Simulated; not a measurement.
SnO2 (rutile, P4_2/mnm) at seven volumes, DFT-PBEsol with PAW potentials, shape and atoms relaxed at each. One row is withheld.

```json
[
 {"V (Å³/atom)": "11.080", "P (GPa)": "?", "gap on the k-mesh (eV)": "?"},
 {"V (Å³/atom)": "11.446", "P (GPa)": "13.60", "gap on the k-mesh (eV)": "1.59"},
 {"V (Å³/atom)": "11.811", "P (GPa)": "6.18", "gap on the k-mesh (eV)": "1.24"},
 {"V (Å³/atom)": "12.176", "P (GPa)": "0.00", "gap on the k-mesh (eV)": "0.92"},
 {"V (Å³/atom)": "12.542", "P (GPa)": "-5.09", "gap on the k-mesh (eV)": "0.64"},
 {"V (Å³/atom)": "12.907", "P (GPa)": "-9.23", "gap on the k-mesh (eV)": "0.39"},
 {"V (Å³/atom)": "13.272", "P (GPa)": "-12.50", "gap on the k-mesh (eV)": "0.20"}
]
```

Task: Fit the shown pressures and predict the withheld one.

Result: P = (3/2)B₀(x^(7/2) − x^(5/2))[1 + (3/4)(B′ − 4)(x − 1)] with x = (V₀/V)^(2/3). Least squares on the six rows gives V₀ = 12.175 Å³/atom, B₀ = 185 GPa, B′ = 5.64. At V = 11.080, x = 1.0648 and P = 22.73 GPa. The run itself gave 22.48 GPa.

Task: Do the same for the gap.

Result: A parabola in y = ln(V/V₀) gives E_g = 0.92 + (-9.9)y + (17)y² eV; at y = -0.0942 that is 2.00 eV. The run gave 1.97 eV.

The PBEsol relaxation kept the symmetry of its start. Scalar-relativistic: spin–orbit coupling is off unless named, which matters more the heavier the elements.

Potentials: the later of the program's two PAW sets.
